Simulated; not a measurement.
Input:

Input:
```yaml
crystal:
  lattice:
    - [-1.575, 1.575, 1.575]
    - [1.575, -1.575, 1.575]
    - [1.575, 1.575, -1.575]
  atoms:
    - { symbol: Mo, position: [0.0, 0.0, 0.0] }
kpoints:
  mp_grid: { grid: [15, 15, 15] }
basis: { xc_grid: 2 }
hamiltonian:
  xc: pbe
  dispersion: d3bj
  pseudopotentials: { paw: { folder: ./paw }, kind: paw }
scf:
  occupations: { method: gaussian, width: 0.1 }
relax:
  f_tol: 0.02
  max_steps: 150
  cell: {}
output: { eigenvalues: true }
```

Output (shortened):

```
Pseudopotential: Mo, paw, valence charge 14
Functional definition: PBE
Crystal: 1 atoms, lattice volume = 15.628 Å³
Basis set: ecut = 420 eV, 321 PW (Γ), exchange–correlation on 40×40×40 points (8 copies of the dense FFT grid, shifted against one another)
Bands: 11, of which v1, the nominal top of the filled ones, is band 7 counted from 1 (6 counted from 0)
Symmetry: 48 space group operations
Space group: Im-3m (ITA 229), of the structure as read, at distance tolerance 2.5e-5 Å
k-points: 120 of 3375
SCF iter   1: F=—  HF=-4957.387444 eV  |F-HF|=—  |Δ(HF+E_count)|=         —  Δρ=1.06e-1  dr2=1.76e0  ethr=3.10e-3  ⟨swp⟩=5.0  Hψ=7355  notcnv=0
preconditioner: auto → none
SCF iter   2: F=—  HF=-4956.774137 eV  |F-HF|=—  |Δ(HF+E_count)|=   6.13e-1  Δρ=3.24e-2  dr2=5.67e-2  ethr=3.10e-3  ⟨swp⟩=2.0  Hψ=3490  notcnv=0  defer=10
SCF iter   3: F=—  HF=-4956.768738 eV  |F-HF|=—  |Δ(HF+E_count)|=   5.40e-3  Δρ=1.37e-2  dr2=9.83e-3  ethr=4.05e-4  ⟨swp⟩=1.0  Hψ=1366  notcnv=0  defer=10
SCF iter   4: F=—  HF=-4956.768131 eV  |F-HF|=—  |Δ(HF+E_count)|=   6.08e-4  Δρ=4.96e-4  dr2=9.54e-6  ethr=7.02e-5  ⟨swp⟩=1.0  Hψ=1310  notcnv=0  defer=10
SCF iter   5: F=—  HF=-4956.768172 eV  |F-HF|=—  |Δ(HF+E_count)|=   4.15e-5  Δρ=1.21e-4  dr2=4.90e-7  ethr=6.81e-8  ⟨swp⟩=2.1  Hψ=2145  notcnv=0  defer=10
SCF iter   6: F=-4956.768172 eV  HF=-4956.768172 eV  |F-HF|=2.84e-8  |Δ(HF+E_count)|=   1.05e-7  Δρ=3.27e-5  dr2=4.85e-8  ethr=7.14e-10  ⟨swp⟩=5.3  Hψ=6502  notcnv=0
SCF 1 converged in 6 iterations: F = -4956.768172 eV  dr2 = 4.85e-8
relax step   1: F+E_penalty+E_count = -4956.76817218 eV  Δ(F+E_penalty+E_count) = +0.000e0 eV  max|allowed force component| = 0.000e0 eV/Å  Δτ_max = 0.0000 Å  P = -4.674 GPa  Ω = 15.628 Å³  (6 SCF iters, dr2 threshold 1.00e-7 eV, accepted)
Crystal: 1 atoms, lattice volume = 14.830 Å³
iter 1 solved again at ethr=3.55e-6 eV; its pass at ethr=3.10e-3 eV (dr2=4.96e-4 eV) is discarded
SCF iter   1: F=—  HF=-4956.755411 eV  |F-HF|=—  |Δ(HF+E_count)|=         —  Δρ=3.10e-3  dr2=4.84e-4  ethr=3.55e-6  ⟨swp⟩=1.1  Hψ=9593  notcnv=0
preconditioner: auto → none
SCF iter   2: F=—  HF=-4956.755640 eV  |F-HF|=—  |Δ(HF+E_count)|=   2.28e-4  Δρ=1.53e-3  dr2=1.16e-4  ethr=3.46e-6  ⟨swp⟩=1.0  Hψ=1320  notcnv=0
SCF iter   3: F=—  HF=-4956.755728 eV  |F-HF|=—  |Δ(HF+E_count)|=   8.81e-5  Δρ=8.52e-5  dr2=5.67e-7  ethr=8.25e-7  ⟨swp⟩=1.9  Hψ=1862  notcnv=0
SCF iter   4: F=—  HF=-4956.755728 eV  |F-HF|=—  |Δ(HF+E_count)|=   8.06e-8  Δρ=2.88e-5  dr2=4.11e-8  ethr=7.14e-10  ⟨swp⟩=5.0  Hψ=6453  notcnv=0
SCF iter   5: F=-4956.755728 eV  HF=-4956.755728 eV  |F-HF|=3.95e-10  |Δ(HF+E_count)|=    0.00e0  Δρ=5.28e-6  dr2=1.70e-9  ethr=2.94e-10  ⟨swp⟩=2.0  Hψ=4673  notcnv=0
SCF 2 converged in 5 iterations: F = -4956.755728 eV  dr2 = 1.70e-9
relax step   2: F+E_penalty+E_count = -4956.75572764 eV  Δ(F+E_penalty+E_count) = +1.244e-2 eV  max|allowed force component| = 0.000e0 eV/Å  Δτ_max = 0.0000 Å  P = +10.416 GPa  Ω = 14.830 Å³  energy of the carried Pulay correction = +2.318e-4 eV  (5 SCF …
Crystal: 1 atoms, lattice volume = 15.372 Å³
iter 1 solved again at ethr=1.71e-6 eV; its pass at ethr=3.10e-3 eV (dr2=2.40e-4 eV) is discarded
SCF iter   1: F=—  HF=-4956.772072 eV  |F-HF|=—  |Δ(HF+E_count)|=         —  Δρ=2.10e-3  dr2=2.33e-4  ethr=1.71e-6  ⟨swp⟩=1.7  Hψ=9622  notcnv=0
preconditioner: auto → none
SCF iter   2: F=—  HF=-4956.772188 eV  |F-HF|=—  |Δ(HF+E_count)|=   1.15e-4  Δρ=1.03e-3  dr2=5.45e-5  ethr=1.67e-6  ⟨swp⟩=1.0  Hψ=1320  notcnv=0
SCF iter   3: F=—  HF=-4956.772232 eV  |F-HF|=—  |Δ(HF+E_count)|=   4.43e-5  Δρ=1.04e-4  dr2=1.18e-6  ethr=3.90e-7  ⟨swp⟩=2.0  Hψ=1970  notcnv=0
SCF iter   4: F=—  HF=-4956.772232 eV  |F-HF|=—  |Δ(HF+E_count)|=   9.54e-8  Δρ=2.76e-5  dr2=2.80e-8  ethr=8.44e-9  ⟨swp⟩=2.1  Hψ=1967  notcnv=0
SCF iter   5: F=—  HF=-4956.772232 eV  |F-HF|=—  |Δ(HF+E_count)|=   1.06e-8  Δρ=1.06e-6  dr2=8.54e-11  ethr=2.00e-10  ⟨swp⟩=2.2  Hψ=2187  notcnv=0
SCF iter   6: F=-4956.772232 eV  HF=-4956.772232 eV  |F-HF|=9.09e-13  |Δ(HF+E_count)|=  2.09e-11  Δρ=1.32e-7  dr2=2.55e-12  ethr=1.00e-12  ⟨swp⟩=5.0  Hψ=4680  notcnv=0
SCF 3 converged in 6 iterations: F = -4956.772232 eV  dr2 = 2.55e-12
relax step   3: F+E_penalty+E_count = -4956.77223190 eV  Δ(F+E_penalty+E_count) = -4.060e-3 eV  max|allowed force component| = 0.000e0 eV/Å  Δτ_max = 0.0000 Å  P = -0.250 GPa  Ω = 15.372 Å³  energy of the carried Pulay correction = +7.310e-5 eV  (6 SCF iters, accepted)
Crystal: 1 atoms, lattice volume = 15.357 Å³
iter 1 solved again at ethr=1.34e-9 eV; its pass at ethr=3.10e-3 eV (dr2=1.88e-7 eV) is discarded
SCF iter   1: F=—  HF=-4956.772247 eV  |F-HF|=—  |Δ(HF+E_count)|=         —  Δρ=5.48e-5  dr2=1.64e-7  ethr=1.34e-9  ⟨swp⟩=2.0  Hψ=9007  notcnv=0
preconditioner: auto → none
SCF iter   2: F=-4956.772247 eV  HF=-4956.772247 eV  |F-HF|=2.61e-8  |Δ(HF+E_count)|=   1.48e-7  Δρ=2.76e-5  dr2=4.01e-8  ethr=7.14e-10  ⟨swp⟩=2.0  Hψ=3966  notcnv=0
SCF 4 converged in 2 iterations: F = -4956.772247 eV  dr2 = 4.01e-8
relax step   4: F+E_penalty+E_count = -4956.77224684 eV  Δ(F+E_penalty+E_count) = -1.493e-5 eV  max|allowed force component| = 0.000e0 eV/Å  Δτ_max = 0.0000 Å  P = +0.007 GPa  Ω = 15.357 Å³  energy of the carried Pulay correction = +7.720e-5 eV  (2 SCF iters, …
Crystal: 1 atoms, lattice volume = 15.357 Å³
iter 1 solved again at ethr=6.99e-9 eV; its pass at ethr=3.10e-3 eV (dr2=9.79e-7 eV) is discarded
SCF iter   1: F=—  HF=-4956.772163 eV  |F-HF|=—  |Δ(HF+E_count)|=         —  Δρ=4.49e-5  dr2=8.94e-8  ethr=6.99e-9  ⟨swp⟩=3.1  Hψ=11663  notcnv=0
preconditioner: auto → none
SCF iter   2: F=—  HF=-4956.772162 eV  |F-HF|=—  |Δ(HF+E_count)|=   2.26e-7  Δρ=1.97e-5  dr2=1.67e-8  ethr=6.38e-10  ⟨swp⟩=1.0  Hψ=1320  notcnv=0
SCF iter   3: F=—  HF=-4956.772162 eV  |F-HF|=—  |Δ(HF+E_count)|=   2.04e-9  Δρ=1.77e-6  dr2=3.50e-10  ethr=1.19e-10  ⟨swp⟩=2.0  Hψ=2159  notcnv=0
SCF iter   4: F=—  HF=-4956.772162 eV  |F-HF|=—  |Δ(HF+E_count)|=  3.37e-11  Δρ=5.51e-7  dr2=1.02e-11  ethr=2.50e-12  ⟨swp⟩=2.0  Hψ=1954  notcnv=0
SCF iter   5: F=-4956.772162 eV  HF=-4956.772162 eV  |F-HF|=1.82e-12  |Δ(HF+E_count)|=  2.46e-11  Δρ=3.44e-8  dr2=5.79e-14  ethr=1.00e-12  ⟨swp⟩=4.6  Hψ=4462  notcnv=0
SCF 5 converged in 5 iterations: F = -4956.772162 eV  dr2 = 5.79e-14
relax step   5: F+E_penalty+E_count = -4956.77216233 eV  Δ(F+E_penalty+E_count) = +8.451e-5 eV  max|allowed force component| = 0.000e0 eV/Å  Δτ_max = 0.0000 Å  P = +0.010 GPa  Ω = 15.357 Å³  stress off target by 9.68e-3 GPa  SCF on the basis re-selected at …
basis re-selected at this cell: Δ(F+E_penalty+E_count) = +8.451e-5 eV, ΔP = +0.002 GPa vs the last step
SCF converged after 5 iterations
Stability not checked: this state was not tested for a lower state beside it, because too few of the mixer's solves of this state at the end of the SCF gave a …
Free energy (F): -4956.772162 eV
Harris-Foulkes:  -4956.772162 eV  (|F-HF|=1.82e-12)
Internal energy: -4956.768334 eV  (E = F + TS)
E sigma→0 (E₀):  -4956.770248 eV
Entropy (-TS):   -0.003829 eV (-3.829 meV/atom)
Fermi energy:    21.457947 eV
--- Per-component energies (eV) ---
  E_band       = -49.456370
  E_kinetic    = 423.208812
  E_local      = -757.261160  (includes V_loc(G=0)·N_el)
  E_nonlocal   = 148.061568
  E_hartree    = 258.359407
  E_xc         = -176.696720
  E_vxc        = -220.339815  (∫ρ·V_xc dr)
  E_paw        = -3211.860816  (= ΣΔE_a)
  E_vpaw       = -159.844647  (= ΣTr[D̂ρ^β])
  E_aug_tail   = 0.000053  (compensation charges beyond the density's cutoff)
  E_ewald      = -1639.852095
  E_disp       = -0.727383  (pairwise vdW)
  E_smearing   = -0.003829  (= −TS)
  E_closure    = 0.000000  (closes the sum)
  Σ components = -4956.772162   (vs F -4956.772162, Δ=0.00e0)
  [band-id]    e_kinetic+e_local+e_nonlocal+2·e_hartree+e_vxc+e_vpaw+e_augmentation_tail = -49.456375   (vs E_band -49.456370, Δ=-5.61e-6)
--- Forces (eV/Å), atoms counted from 1 ---
  atom   1  Mo     0.00000000     0.00000000     0.00000000
  max |Σ_I F_I| component: 0.0 eV/Å
--- Stress (GPa, compression-positive) ---
        0.009684       0.000000       0.000000
        0.000000       0.009684       0.000000
        0.000000       0.000000       0.009684
  P = ⅓ Tr σ = 0.0097 GPa (0.097 kbar)
--- Band table (eV; the first three rows and the last of 120) ---
  k-point 0: bands = ["-39.7808", "-12.9944", "-12.9944", "-12.9944", "14.2295", "20.1123", "20.1123", "20.1123", "23.2017", "23.2017", "36.2349"]
  k-point 1: bands = ["-39.7688", "-13.0631", "-13.0155", "-12.9950", "14.4298", "19.9987", "20.0933", "20.3014", "23.0348", "23.2047", "36.3842"]
  k-point 2: bands = ["-39.7347", "-13.2547", "-13.0748", "-12.9965", "14.9855", "19.6933", "20.0042", "20.8574", "22.7194", "23.2245", "36.6998"]
  k-point 119: bands = ["-39.3026", "-14.0123", "-13.9998", "-13.9998", "15.9931", "16.0294", "25.2882", "25.2882", "25.4999", "30.4337", "31.1198"]
--- Relaxed structure (4 steps of the walk, 3 accepted, 1 SCFs on fresh bases) ---
  F+E_penalty+E_count = -4956.77216233 eV   max|allowed force component| = 0.000e0 eV/Å   (the final SCF, on the basis selected at the relaxed cell)
  cell:  # Å, volume = 15.3575 Å³
    - [-1.5658606712559269, 1.5658606712559269, 1.5658606712559269]
    - [1.5658606712559269, -1.5658606712559269, 1.5658606712559269]
    - [1.5658606712559269, 1.5658606712559269, -1.5658606712559269]
  atoms:
    - { symbol: Mo, position: [0.0, 0.0, 0.0] }
```

Cost: very roughly 9 core-seconds on shared cores.

Symmetry was held in the PBE+D3(BJ) relaxation. No spin polarisation was allowed. The pairwise dispersion correction was not fitted to metals. Spin–orbit coupling is left out wherever it is not named.

Potentials: the earlier of the program's two PAW sets.

The program is a plane-wave DFT code.
